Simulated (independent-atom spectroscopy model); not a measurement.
# X-ray reflectivity of TiSi₂ / SrTiO₃

Calculated: specular X-ray reflectivity by Parratt recursion with Névot-Croce roughness and Henke factors; no beam divergence or background; θ is the grazing angle of incidence, not 2θ. Photon energy 8047.8 eV; layers from the top.

```csv
layer,density (g/cm³),thickness (nm),roughness of its top (nm)
TiSi₂,3.77,38.8,0.17
SrTiO₃,5.12,substrate,0.44
```

(θ (°), log₁₀ R): (0.080, -0.01), (0.110, -0.02), (0.140, -0.03), (0.170, -0.03), (0.200, -0.04), (0.230, -0.06), (0.260, -0.11), (0.290, -0.80), (0.320, -1.08), (0.350, -1.02), (0.380, -1.44), (0.410, -1.77), (0.440, -1.58), (0.470, -2.03), (0.500, -2.19), (0.530, -2.00), (0.560, -2.31), (0.590, -2.62), (0.620, -2.36), (0.650, -2.48), (0.680, -2.92), (0.710, -2.75), (0.740, -2.67), (0.770, -2.99), (0.800, -3.17), (0.830, -2.92), (0.860, -3.02), (0.890, -3.40), (0.920, -3.29), (0.950, -3.14), (0.980, -3.37), (1.010, -3.64), (1.040, -3.40), (1.070, -3.39), (1.100, -3.70), (1.130, -3.77), (1.160, -3.55), (1.190, -3.65), (1.220, -3.97), (1.250, -3.85), (1.280, -3.72), (1.310, -3.91), (1.340, -4.15), (1.370, -3.94), (1.400, -3.90), (1.430, -4.15), (1.460, -4.25), (1.490, -4.05), (1.520, -4.09), (1.550, -4.37)

The reflectivity stays below one half from 0.29° on. Away from its ends the grid shows 12 minima deeper than 0.02 in log₁₀ R, and log₁₀ R is -4.4 at 1.55°. Above the critical angle this step would barely resolve the fastest fringes.
